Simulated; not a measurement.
A starting guess for WC:

```
CELL_PARAMETERS angstrom
      4.41628     0.00000     0.00000
      0.00000     4.41628     0.00000
      0.00000     0.00000     4.41628
ATOMIC_POSITIONS crystal
  W  0.13652 0.13652 0.13652
  W  0.63652 0.36348 0.86348
  W  0.86348 0.63652 0.36348
  W  0.36348 0.86348 0.63652
  C  0.84240 0.84240 0.84240
  C  0.34240 0.65760 0.15760
  C  0.15760 0.34240 0.65760
  C  0.65760 0.15760 0.34240
```

Q: What pressure and largest force component does PBE in a plane-wave PAW code find here?

A: -2.2 GPa and 0.16 eV/Å.

Q: Cell and atoms are relaxed under the start's symmetry. What changes?

A: The volume shrinks by 0.7 % and the energy changes by -3 meV/atom; space group P2_13. Structure at the end of this first relaxation, on a coarse k-mesh:
```
CELL_PARAMETERS angstrom
      4.40585     0.00000     0.00000
      0.00000     4.40585     0.00000
      0.00000     0.00000     4.40585
ATOMIC_POSITIONS crystal
  W  0.13666 0.13666 0.13666
  W  0.63666 0.36334 0.86334
  W  0.86334 0.63666 0.36334
  W  0.36334 0.86334 0.63666
  C  0.84701 0.84701 0.84701
  C  0.34701 0.65299 0.15299
  C  0.15299 0.34701 0.65299
  C  0.65299 0.15299 0.34701
```

The cell is a constructed one: a structure type filled with these elements; neither database checked (COD, Materials Project) lists it. It is not the phase usual at ambient conditions (space group No. 187). Symmetry was held in the PBE relaxation; whether a distortion lowers the energy is not shown. The run is not spin-polarised. Scalar-relativistic: spin–orbit coupling is off unless named, which matters more the heavier the elements.

Potentials: the later of the program's two PAW sets.
